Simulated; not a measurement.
**Energy ranking of Nd2SiS structures**

The calculation used DFT PBE, scalar-relativistic, plane waves, PAW, and for the lanthanide a 4f-in-core norm-conserving potential. All cells share a 660 eV cutoff and Γ-centred k meshes spaced at most about 0.3 Å⁻¹ (about 0.25 or finer for metals, 2π included). No spin polarisation.

The zero of energy is the elements' standard structures at the same level; no fitted shifts are applied.

These are static total energies at zero pressure. Larger cells and other orderings weren't all tried, so the list isn't exhaustive. The reference form of S is held partly by dispersion forces, which this level lacks.

Invented guesses were relaxed alike, and ends that match in structure were merged. ΔE counts from the first row. Coordination counts S or Si atoms around Nd (for each partner element, those within 1.25 times its shortest distance or 1.15 times the sum of covalent radii, where it is the nearest in units of that sum or under 1.3; a plus sign parts groups by distance over the sum of covalent radii). The ends were matched against large subsets of the Crystallography Open Database and the Materials Project, so a missing match doesn't prove that a structure is unreported.

| # | reached from | type and space group | atoms | Å³/atom | coordination | ΔE (meV/atom) | gap on mesh (eV) | in databases |
| --- | --- | --- | --- | --- | --- | --- | --- | --- |
| 1 | LaGdN2 type (P4/mmm) | P4/mmm (No. 123) | 4 | 25.6 | Nd 6 | 0 | 0.00 | no match |
| 2 | CuSnPd2 type (P4/mmm) | P4/mmm (No. 123) | 4 | 23.4 | Nd 8 | 369 | 0.00 | no match |
| 3 | random cell | P4/mmm (No. 123) | 4 | 29.9 | Nd 4 | 907 | 0.00 | no match |
| 4 | random cell | P4/mmm (No. 123) | 4 | 37.2 | Nd 2+4 | 1520 | 0.00 | no match |
| 5 | KAlO2 type (Fd-3m) | Fd-3m (No. 227) | 8 | 56.9 | Nd 2 | 2442 | 0.00 | no match |

The lowest: Space group P4/mmm (No. 123), tetragonal, a = 4.170 Å, c = 5.894 Å. Around Nd on its first site lie 2 Si at 2.95 Å and 4 S at 2.95 Å; Nd on its second site is surrounded by 2 S at 2.95 Å and 4 Si at 2.95 Å; Si has 6 Nd at 2.95 Å; S has 6 Nd at 2.95 Å. Its energy over the elements is −1.39 eV/atom. A negative formation energy is needed for stability but isn't enough: competing phases decide. An observed structure of this formula, if there is one, may be missing.

```
Nd Si S
1.0
     4.16996    0.00000    0.00000
     0.00000    4.16996    0.00000
     0.00000    0.00000    5.89417
Nd Si S
2 1 1
Direct
  0.00000 0.00000 0.50000
  0.50000 0.50000 0.00000
  0.00000 0.00000 0.00000
  0.50000 0.50000 0.50000
```

The second: Space group P4/mmm (No. 123), tetragonal, a = 5.243 Å, c = 3.405 Å. Nd has 4 S at 3.13 Å, 4 Si at 3.13 Å, 2 Nd at 3.41 Å and 4 Nd at 3.71 Å; around Si lie 8 Nd at 3.13 Å, 2 Si at 3.41 Å and 4 S at 3.71 Å; S has 8 Nd at 3.13 Å, 2 S at 3.41 Å and 4 Si at 3.71 Å. Counting S or Si atoms around Nd, the first has Nd 6 and the second has Nd 8. Cells relaxed within their symmetry can be saddle points.

```
CELL_PARAMETERS angstrom
5.24283 0.00000 0.00000
0.00000 5.24283 0.00000
0.00000 0.00000 3.40529
ATOMIC_POSITIONS crystal
Nd 0.50000 0.00000 0.50000
Nd 0.00000 0.50000 0.50000
Si 0.50000 0.50000 0.00000
S 0.00000 0.00000 0.00000
```

Some structure types and database cells were kept out of the candidates from the start, so a known form may be missing.

The lanthanide is trivalent by construction, without f bands, f moments or other valences. The reference runs of the other elements, and any phases without the lanthanide, used 420 eV, which shifts energies against them by under 10 meV/atom. The lanthanide's reference is the lowest of its hcp, dhcp and fcc cells.
